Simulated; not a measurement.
Co3S4:
```yaml
crystal:
  lattice:
    - [0.00000, 4.72307, 4.72307]
    - [4.72307, 0.00000, 4.72307]
    - [4.72307, 4.72307, 0.00000]
  atoms:
    - { symbol: Co, position: [0.87500, 0.37500, 0.37500] }
    - { symbol: Co, position: [0.37500, 0.37500, 0.37500] }
    - { symbol: Co, position: [0.37500, 0.37500, 0.87500] }
    - { symbol: Co, position: [0.37500, 0.87500, 0.37500] }
    - { symbol: Co, position: [0.75000, 0.75000, 0.75000] }
    - { symbol: Co, position: [0.00000, 0.00000, 0.00000] }
    - { symbol: S, position: [0.13681, 0.13681, 0.58958] }
    - { symbol: S, position: [0.61319, 0.16042, 0.61319] }
    - { symbol: S, position: [0.58958, 0.13681, 0.13681] }
    - { symbol: S, position: [0.61319, 0.61319, 0.61319] }
    - { symbol: S, position: [0.13681, 0.58958, 0.13681] }
    - { symbol: S, position: [0.61319, 0.61319, 0.16042] }
    - { symbol: S, position: [0.13681, 0.13681, 0.13681] }
    - { symbol: S, position: [0.16042, 0.61319, 0.61319] }
```
The run is spin-polarised; directions of the spins, atom by atom: 0 0 0 0 ↓ ↑ 0 0 0 0 0 0 0 0.

Relaxed with r²SCAN. Special points in fractions of this cell's reciprocal vectors: Γ (0.000, 0.000, 0.000); X (0.500, 0.000, 0.500); U (0.625, 0.250, 0.625); K (0.375, 0.375, 0.750); L (0.500, 0.500, 0.500); W (0.500, 0.250, 0.750).

List the band energies nearest the valence-band maximum at these points for r²SCAN in a plane-wave PAW code.

In eV from the valence-band maximum; about four levels below and three above (degenerate sets whole), none deeper than 8.9 eV; points with the same levels are listed once.

```json
[
 {"k": "Γ ↑", "below": "-1.02 -1.02 -1.02 -0.60 -0.60 -0.60", "above": "1.40 1.40 1.40"},
 {"k": "X ↑", "below": "-0.74 -0.74 -0.28 -0.20 -0.20", "above": "0.48 0.48 0.54"},
 {"k": "U ↑", "below": "-0.50 -0.45 -0.22 -0.20", "above": "0.56 0.68 0.81"},
 {"k": "L ↑", "below": "-0.69 -0.69 -0.64 0.00 0.00", "above": "0.86 0.86 1.08"},
 {"k": "W ↑", "below": "-0.66 -0.50 -0.33 -0.08", "above": "0.54 0.79 0.80"}
]
```

Space group Fd-3m. The workflow started from a Materials Project entry (that database holds measured and hypothetical structures alike); the Crystallography Open Database files this formula in space group No. 227, but the cells were not matched. Its standing as an ambient phase is unchecked. The r²SCAN relaxation kept the symmetry of its start, as lowered by the spin order; its stability against distortions is not shown here. Spin order of the final state: antiferromagnetic, chosen from 2 collinear starts compared on coarse meshes (ties went to the first, and starts can fall back to one state), not a proven ground state. Other orbital occupations within this spin state were not tried. No Hubbard U is applied. Point labels and valley counts follow the cell and symmetry of the run, lower than the named group.

Potentials: the later of the program's two PAW sets.
